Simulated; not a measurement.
InN:
```
InN
1.0
    0.00000     2.49186     2.49186
    2.49186     0.00000     2.49186
    2.49186     2.49186     0.00000
N In
1 1
Direct
  0.75000   0.75000   0.75000
  0.00000   0.00000   0.00000
```

Relaxed with HSE06. Special points in fractions of this cell's reciprocal vectors: Γ (0.000, 0.000, 0.000); X (0.500, 0.000, 0.500); U (0.625, 0.250, 0.625); K (0.375, 0.375, 0.750); L (0.500, 0.500, 0.500); W (0.500, 0.250, 0.750).

Question: List the band energies nearest the valence-band maximum at these points for the unnamed program at the HSE06 level (PAW).

Answer: In eV from the valence-band maximum; up to four levels below (degenerate sets whole) and the lowest one above, none deeper than 8.9 eV; … stands for higher levels left out; points with the same levels are listed once.

```tsv
k	below	above
Γ	0.00 0.00 0.00	0.51 …
X	-5.43 -2.51 -2.51	3.85 …
U	-5.29 -3.70 -2.02	5.37 …
L	-6.31 -0.94 -0.94	4.30 …
W	-5.16 -3.27 -3.14	6.37 …
```

Space group F-43m (zinc blende). Symmetry was held in the HSE06 relaxation. The hybrid was solved on a coarse mesh, the path and, where they were found, the r²SCAN edge points; its band edges are the extreme levels among these. Spin–orbit coupling is left out wherever it is not named.

Potentials: the later of the program's two PAW sets.
